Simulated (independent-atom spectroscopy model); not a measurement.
# X-ray reflectivity of TaN / GaN

Simulated: specular X-ray reflectivity by Parratt recursion with Névot-Croce roughness and Henke factors; no beam divergence or background; θ is the grazing angle of incidence, not 2θ. Photon energy 6930.3 eV; layers from the top.

```tsv
layer	density (g/cm³)	thickness (nm)	roughness of its top (nm)
TaN	12.74	52.8	0.48
GaN	6.15	substrate	0.87
```

```
θ (°)  log₁₀ R
 0.07    -0.01
 0.09    -0.01
 0.11    -0.02
 0.13    -0.02
 0.15    -0.02
 0.17    -0.03
 0.19    -0.03
 0.21    -0.04
 0.23    -0.04
 0.25    -0.04
 0.27    -0.05
 0.29    -0.05
 0.31    -0.06
 0.33    -0.06
 0.35    -0.07
 0.37    -0.08
 0.39    -0.09
 0.41    -0.10
 0.43    -0.11
 0.45    -0.13
 0.47    -0.15
 0.49    -0.19
 0.51    -0.25
 0.53    -0.37
 0.55    -0.55
 0.57    -0.71
 0.59    -0.85
 0.61    -1.00
 0.63    -1.05
 0.65    -1.23
 0.67    -1.29
 0.69    -1.30
 0.71    -1.49
 0.73    -1.56
 0.75    -1.51
 0.77    -1.66
 0.79    -1.82
 0.81    -1.75
 0.83    -1.76
 0.85    -1.96
 0.87    -2.05
 0.89    -1.95
 0.91    -1.99
 0.93    -2.20
 0.95    -2.26
 0.97    -2.15
 0.99    -2.18
 1.01    -2.38
 1.03    -2.47
 1.05    -2.35
 1.07    -2.35
 1.09    -2.53
 1.11    -2.67
 1.13    -2.56
 1.15    -2.51
 1.17    -2.64
 1.19    -2.83
 1.21    -2.78
 1.23    -2.68
 1.25    -2.75
```

The reflectivity stays below one half from 0.53° on. Away from its ends the grid shows 7 minima deeper than 0.02 in log₁₀ R, and log₁₀ R is -2.8 at 1.25°.
